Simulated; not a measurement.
# How far is this MoW₂ from the hull?

The calculation used an electronic-structure code, DFT PBE, scalar-relativistic, plane waves, PAW. All cells share a 420 eV cutoff and Γ-centred k meshes spaced at most about 0.3 Å⁻¹ (about 0.25 or finer for metals, 2π included). No spin polarisation.

The zero of energy is the elements' standard structures at the same level; no fitted shifts are applied.

All energies are static (0 K, no zero-point motion). For metals, differences of a few meV/atom aren't resolved. Spin–orbit coupling, which can matter for W, is left out.

The competitors are the elements and 1 reference phase of this chemical system (from databases or known types: MoW), relaxed at the same level; other known phases may be missing.

The candidate was reached from: a relaxed cell, shaken at random and relaxed again.

```
CELL_PARAMETERS angstrom
4.49119 0.00000 0.00000
-2.24559 3.88948 0.00000
0.00000 0.00000 2.75097
ATOMIC_POSITIONS crystal
Mo 0.00000 0.00000 0.00000
W 0.66667 0.33333 0.33135
W 0.33333 0.66667 0.66865
```

Question: Is it stable, and against what?

Answer: Too close to call. Its formation energy is 0.000 eV/atom. The lowest competing mixture at this composition is this:

```tsv
phase	space group	source	share of atoms	ΔE_f (eV/atom)
W	-	element	0.3333	0.000
MoW	Cmmm (No. 65)	Materials Project	0.6667	-0.002
```

The mixture lies at -0.001 eV/atom, and the candidate lies level with it within the noise. The candidate matches no cell in the subsets of the Crystallography Open Database and the Materials Project at hand. Checks: no imaginary mode on a 2×2×4 q mesh.
